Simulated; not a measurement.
Be$_{5}$Pt in space group F-43m (No. 216; Be on 4c, Be on 16e, Pt on 4a) at seven volumes, plane-wave PAW PBEsol, atoms relaxed at each in a fixed cubic cell. One row is withheld.

```csv
V (Å³/atom),P (GPa)
7.946,?
8.208,12.17
8.470,5.64
8.732,0.00
8.994,-4.86
9.256,-9.06
9.518,-12.69
```

Question: Fit the shown pressures and predict the withheld one.

Answer: Third-order Birch–Murnaghan: P = (3/2)B₀(x^(7/2) − x^(5/2))[1 + (3/4)(B′ − 4)(x − 1)] with x = (V₀/V)^(2/3). Least squares on the six rows gives V₀ = 8.732 Å³/atom, B₀ = 174.2 GPa, B′ = 3.90. At V = 7.946, x = 1.0649 and P = 19.75 GPa. The run itself gave 19.74 GPa.

The first step of the workflow began from a Materials Project structure, measured or hypothetical; the Crystallography Open Database copy checked does not list it. The arrangement is the ordered AuBe₅ structure type. Its standing as an ambient phase is unchecked. Symmetry was held in the PBEsol relaxation; whether a distortion lowers the energy is not shown. No spin polarisation was allowed. Spin–orbit coupling is left out wherever it is not named.

Potentials: the later of the program's two PAW sets.
